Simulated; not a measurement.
GeSe in space group Pnma (No. 62; Ge on 4c, Se on 4c), the unnamed program at the r²SCAN level (PAW), all energies at zero smearing, with the estimated change up to a 700 eV cutoff added, with one set of potentials and settings (totals compare only within such a set). Cell of 8 atoms (4 Ge, 4 Se): -39125.487 eV.

```csv
element,reference phase,E (eV/atom)
Ge,"Fd-3m, 2 atoms in the cell",-4302.9041
Se,"P3_121, 3 atoms in the cell",-5478.1269
```

Formation energy per atom, worked out: (-39125.487 − 4×(-4302.9041) − 4×(-5478.1269))/8 = -0.170 eV/atom (-16 kJ per mol of atoms), at 0 K, without zero-point energy or fitted corrections.

Symmetry was held in the r²SCAN relaxation. The volume moved by 50 % from the start of the relaxation. The references are the lowest solids computed at this level, not always the standard phases.

Potentials: the later of the program's two PAW sets.
